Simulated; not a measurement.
ScPdN2:
```
ScPdN2
1.0
    1.64230     0.94818     5.94440
   -1.64230     0.94818     5.94440
    0.00000    -1.89637     5.94440
Sc Pd N
1 1 2
Direct
  0.50000   0.50000   0.50000
  0.00000   0.00000   0.00000
  0.89352   0.89352   0.89352
  0.10648   0.10648   0.10648
```

Relaxed with PBE. Special points in fractions of this cell's reciprocal vectors: Γ (0.000, 0.000, 0.000); T (0.500, 0.500, 0.500); H2 (0.816, 0.184, 0.500); H0 (0.500, -0.184, 0.184); L (0.500, 0.000, 0.000); S0 (0.342, -0.342, 0.000); S2 (0.658, 0.000, 0.342); F (0.500, 0.000, 0.500).

Task: List the band energies nearest the Fermi level at these points for PBE in a plane-wave PAW code.

Result: In eV from the Fermi level; about four levels below and three above (degenerate sets whole), none deeper than 8.9 eV; points with the same levels are listed once.

```tsv
k	below	above
Γ	-0.95 -0.95 -0.92 -0.20 -0.20	4.01 4.01 4.11
T	-2.50 -2.50 -2.50 -2.50	1.15 1.15 3.95 3.95
H2	-2.13 -1.80 -1.78 -0.56	0.12 0.95 3.95
L	-2.03 -1.96 -1.49 -0.02	0.43 1.10 2.80
S0	-2.08 -2.02 -1.51 -0.66	0.17 0.96 3.92
F	-1.31 -1.16 -1.12 -0.40	0.71 3.91 4.05
```

Space group R-3m. The start of the workflow was typed in or built on a structure type; neither database checked (COD, Materials Project) lists it. Its standing as an ambient phase is unchecked. Symmetry was held in the PBE relaxation; its stability against distortions is not shown here. No spin polarisation was allowed. With an odd number of electrons in the cell and no spin polarisation, the count alone makes it a metal. Scalar-relativistic: spin–orbit coupling is off unless named, which matters more the heavier the elements.

Potentials: the earlier of the program's two PAW sets.
